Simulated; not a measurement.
BAs:
```
BAs
1.0
    3.15427     0.00000     0.00000
   -1.57713     2.73167     0.00000
    0.00000     0.00000     2.87867
B As
1 1
Direct
  0.00000   0.00000   0.00000
  0.66667   0.33333   0.50000
```

Relaxed with PBEsol. Special points in fractions of this cell's reciprocal vectors: Γ (0.000, 0.000, 0.000); M (0.500, 0.000, 0.000); K (0.333, 0.333, 0.000); A (0.000, 0.000, 0.500); L (0.500, 0.000, 0.500); H (0.333, 0.333, 0.500).

List the band energies nearest the Fermi level at these points for PBEsol in a plane-wave PAW code.

In eV from the Fermi level; about four levels below and three above (degenerate sets whole), none deeper than 8.9 eV; … stands for higher levels left out; points with the same levels are listed once.

| k | below | above |
|---|---|---|
| Γ | -0.98 -0.15 -0.15 | 2.11 … |
| M | -2.93 | 1.34 2.08 5.19 |
| K | -6.84 | 3.15 4.26 5.88 |
| A | – | 3.03 3.03 3.88 3.88 |
| L | -7.06 -6.25 -4.49 | 1.36 1.44 … |
| H | -5.99 -4.29 -2.81 -1.84 | … |

Space group P-6m2. A made-up cell: these elements were put on the sites of a structure type; neither database checked (COD, Materials Project) lists it. It is not the phase usual at ambient conditions (space group No. 216). The PBEsol relaxation kept the symmetry of its start. At this level the phase is dynamically unstable (imaginary phonons). Spin–orbit coupling is left out wherever it is not named.

Potentials: the earlier of the program's two PAW sets. The files were generated under PBE; for other functionals the program regenerates the frozen cores, and for LDA and PBEsol the local potential too.
